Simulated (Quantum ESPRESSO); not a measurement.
# Band energies of GaP at +1 % isotropic strain

```
CELL_PARAMETERS angstrom
      3.87314     0.00000     0.00000
     -1.93657     3.35424     0.00000
      0.00000     0.00000     6.38001
ATOMIC_POSITIONS crystal
  P  0.66667 0.33333 0.87396
  P  0.33333 0.66667 0.37396
  Ga 0.66667 0.33333 0.50004
  Ga 0.33333 0.66667 0.00004
```

PBE (stringent potentials; pw.x of Quantum ESPRESSO, ONCV potentials, without SOC); path ΓMKΓALHA,LM,KH; energies in eV from the valence-band maximum.

```
k (1/Å)  point  band 22  band 23  band 24  band 25  band 26  band 27  band 28  band 29
-------  -----  -------  -------  -------  -------  -------  -------  -------  -------
0.00         Γ    -1.20    -1.20    -0.17     0.00     0.00     1.30     1.64     3.66
0.59              -4.26    -3.95    -2.32    -1.43    -0.86     1.83     2.96     4.15
0.94         M    -5.59    -4.08    -2.67    -2.38    -1.17     1.56     2.81     3.81
1.15              -5.60    -4.06    -3.22    -2.46    -1.85     2.67     3.09     3.71
1.48         K    -6.04    -4.54    -3.02    -3.02    -2.78     2.30     4.86     4.86
1.69              -5.36    -4.16    -3.65    -2.43    -2.33     2.63     4.26     4.59
2.23              -2.93    -2.10    -1.72    -0.55    -0.47     2.63     2.70     3.52
2.56         Γ    -1.20    -1.20    -0.17     0.00     0.00     1.30     1.64     3.66
2.81              -1.79    -1.06    -1.06    -0.22    -0.22     1.50     2.55     3.87
3.05         A    -3.96    -0.68    -0.68    -0.68    -0.68     2.06     2.06     4.42
3.36              -4.17    -1.99    -1.99    -1.12    -1.12     2.80     2.80     4.40
3.88              -6.45    -2.15    -2.15    -2.01    -2.01     1.72     1.72     3.16
3.99         L    -6.59    -2.12    -2.12    -2.04    -2.04     1.68     1.68     3.07
4.42              -6.56    -3.72    -3.72    -1.71    -1.71     2.44     2.44     4.89
4.53         H    -6.58    -3.83    -3.83    -1.69    -1.69     2.45     2.45     4.83
4.89              -5.86    -2.95    -2.95    -2.02    -2.02     2.79     2.79     4.75
5.34              -4.09    -1.76    -1.76    -1.09    -1.09     3.01     3.01     4.03
5.61         A    -3.96    -0.68    -0.68    -0.68    -0.68     2.06     2.06     4.42
5.61         L    -6.59    -2.12    -2.12    -2.04    -2.04     1.68     1.68     3.07
5.71              -6.38    -2.61    -2.25    -1.81    -1.81     1.49     1.84     3.27
6.10         M    -5.59    -4.08    -2.67    -2.38    -1.17     1.56     2.81     3.81
6.10         K    -6.04    -4.54    -3.02    -3.02    -2.78     2.30     4.86     4.86
6.59         H    -6.58    -3.83    -3.83    -1.69    -1.69     2.45     2.45     4.83
```

The PBE gap is direct, 1.30 eV at Γ.

Spin-orbit splittings are left out.

Geometry strained from the cell relaxed with PBEsol, atoms relaxed again.

This is not the ordinary phase of the substance; no match was found in the copy of COD used, and its stability was not checked.
